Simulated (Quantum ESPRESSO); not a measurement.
Electric field gradients in NaLi(BH4)2 (changed cell)

```
LiNaB2H8
1.0
    4.42611     0.00000     0.00000
   -2.21306     3.83313     0.00000
    0.00000     0.00000     7.87391
Na Li B H
1 1 2 8
Direct
  0.33333   0.66667   0.11901
  0.66667   0.33333   0.62712
  0.33333   0.66667   0.55271
  0.66667   0.33333   0.01622
  0.33333   0.66667   0.39765
  0.66667   0.33333   0.86169
  0.18235   0.36470   0.60540
  0.81750   0.18250   0.06645
  0.63530   0.81765   0.60540
  0.81750   0.63501   0.06645
  0.18235   0.81765   0.60540
  0.36499   0.18250   0.06645
```
The cell was made here from a computed Materials Project entry: one of 2 Li replaced by Na, cell and atoms relaxed (PBE without dispersion, pw.x of a modified build of Quantum ESPRESSO, symmetry kept). The parent is LiBH4 in P6₃mc; whether this form has been observed was not checked. The swapped cell is a model, not a known phase. Stability against distortions was not tested.

Convention: |Vzz| is the largest principal value, η_Q = (Vxx − Vyy)/Vzz, |C_Q| = |eQVzz/h|. Cores are frozen. Against all-electron runs on small test molecules, this scheme's |Vzz| missed by −3 to +1 % on H. Na had no test against all-electron runs.

Quadrupole moments taken as inputs (sizes, barn, from the tables of PySCF and pymatgen): ²³Na 0.104, ⁷Li 0.0401, ¹¹B 0.0406, ²H 0.00286.

**Question.** What do the calculations give at each independent site (field gradients by a PBE PAW density (pw.x of Quantum ESPRESSO, JTH datasets) with the all-electron reconstruction of Petrilli and co-workers, 30 Ha, k-mesh 6×6×3 through Γ)?

**Answer.** 
```tsv
site	site symmetry	Vzz (10²¹ V/m²)	η_Q	∣C_Q∣ (MHz)
Na (atom 1)	3m	1.23	0.00	3.08 (²³Na)
Li (atom 2)	3m	under 0.2	–	under 0.19 (⁷Li)
B1 (atom 3)	3m	under 0.2	–	under 0.19 (¹¹B)
B2 (atom 4)	3m	under 0.2	–	under 0.19 (¹¹B)
H1 (atom 5)	3m	2.04	0.00	0.14 (²H)
H2 (atom 6)	3m	2.21	0.00	0.15 (²H)
H3 (atoms 7, 9, 11)	m	1.68	0.14	0.12 (²H)
H4 (atoms 8, 10, 12)	m	1.71	0.19	0.12 (²H)
```
